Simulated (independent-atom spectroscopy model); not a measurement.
X-ray reflectivity of Ir / La₂O₃ / Nb₂O₅ / ZnO / InP

Simulated: specular X-ray reflectivity by Parratt recursion with Névot-Croce roughness and Henke factors; no beam divergence or background; θ is the grazing angle of incidence, not 2θ. Photon energy 8047.8 eV; layers from the top.

| layer | density (g/cm³) | thickness (nm) | roughness of its top (nm) |
| --- | --- | --- | --- |
| Ir | 22.15 | 2.25 | 0.71 |
| La₂O₃ | 6.47 | 37.3 | 0.75 |
| Nb₂O₅ | 4.18 | 34.8 | 0.3 |
| ZnO | 5.32 | 29.5 | 0.14 |
| InP | 4.81 | substrate | 0.35 |

(θ (°), log₁₀ R): (0.060, -0.01), (0.070, -0.01), (0.080, -0.02), (0.090, -0.02), (0.100, -0.02), (0.110, -0.02), (0.120, -0.02), (0.130, -0.03), (0.140, -0.03), (0.150, -0.03), (0.160, -0.03), (0.170, -0.04), (0.180, -0.04), (0.190, -0.04), (0.200, -0.05), (0.210, -0.05), (0.220, -0.05), (0.230, -0.06), (0.240, -0.06), (0.250, -0.07), (0.260, -0.07), (0.270, -0.08), (0.280, -0.08), (0.290, -0.09), (0.300, -0.10), (0.310, -0.11), (0.320, -0.13), (0.330, -0.15), (0.340, -0.18), (0.350, -0.22), (0.360, -0.25), (0.370, -0.28), (0.380, -0.32), (0.390, -0.35), (0.400, -0.40), (0.410, -0.43), (0.420, -0.44), (0.430, -0.45), (0.440, -0.48), (0.450, -0.52)

The reflectivity stays below one half from 0.38° on. Away from its ends the grid shows no minima deeper than 0.02 in log₁₀ R, and log₁₀ R is -0.5 at 0.45°.
